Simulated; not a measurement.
Formation energies at 0 K from the unnamed program at the PBEsol level (PAW), against the elements in the same set-up, with no fitted corrections:

```json
[
 {"phase": "AgPt3, Cu3Au type", "ΔH_f (eV/atom)": "0.029"},
 {"phase": "Ag3Pt, Cu3Au type", "ΔH_f (eV/atom)": "0.010"},
 {"phase": "AgPt, R-3m (Ag on 3a, Pt on 3b)", "ΔH_f (eV/atom)": "-0.055"}
]
```

Task: Is AgPt, R-3m (Ag on 3a, Pt on 3b) stable against these phases and the elements?

Result: The lowest competing mixture is 0.50 Pt + 0.50 Ag (fractions of atoms) at 0.000 eV/atom, so it lies 55 meV/atom below it and is stable within this set. The full set behind this holds at least three quarters of the ordered compounds of these elements in the selection from the Crystallography Open Database that was checked; others could change the result.

Standing as an ambient phase not checked: AgPt, R-3m (Ag on 3a, Pt on 3b); AgPt3, Cu3Au type; Ag3Pt, Cu3Au type. Perhaps ordered models of mixed-site phases: AgPt, R-3m (Ag on 3a, Pt on 3b). All cells were relaxed under the symmetry of their starts (and spin orders); stability against distortions was not tested throughout. Rows with no word on spin ran without spin polarisation. Scalar-relativistic: spin–orbit coupling is off unless named, which matters more the heavier the elements.

Potentials: the later of the program's two PAW sets.

Formation energies count from the lowest solids of the elements computed at the same level, not from gases.
